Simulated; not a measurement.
With plane-wave PAW PBEsol, BeSnN₂ in the trigonal phase (R-3m; Sn on 3b, Be on 3a, N on 6c) relaxes to a = 3.291 Å, c = 15.764 Å. Sn has 6 nearest neighbours from 2.19 Å (octahedral); Be has 2 nearest neighbours from 1.53 Å (linear). Its formation energy from the elements is -0.18 eV/atom, with no fitted shifts.

It is gapped at this level: 1.32 eV (indirect). HSE06 on the same cell gives 2.40 eV. Gap from PBEsol with spin–orbit coupling: 1.32 eV. The electron mass is 0.17, 0.17, 0.33 mₑ (principal values). The hole mass is 0.40, 0.99, 8.5 mₑ (principal values).

An equation-of-state fit gives a bulk modulus of 152 GPa. The relaxed-ion elastic constants in GPa are C11 = 258, C12 = 79.9, C13 = 80.0, C14 = -0.4, C33 = 460, C44 = -0.8. Perturbation theory gives ε∞ = 6.51 (xx = yy), 5.81 (zz). Born charges are Sn +3.99, Be +1.56, N -2.78 e. Without the LO–TO term the highest mode at Γ lies at 1269 cm⁻¹.

The start of the workflow was typed in or built on a structure type; neither database checked (COD, Materials Project) lists it. Its standing as an ambient phase is unchecked. The PBEsol relaxation kept the symmetry of its start; of distortions, only those at the zone centre were tested. The references are the lowest solids computed at this level, not always the standard phases (solids in place of the gases). Spin–orbit coupling is left out wherever it is not named.

Potentials: the earlier of the program's two PAW sets. The files were generated under PBE; for other functionals the program regenerates the frozen cores, and for LDA and PBEsol the local potential too.
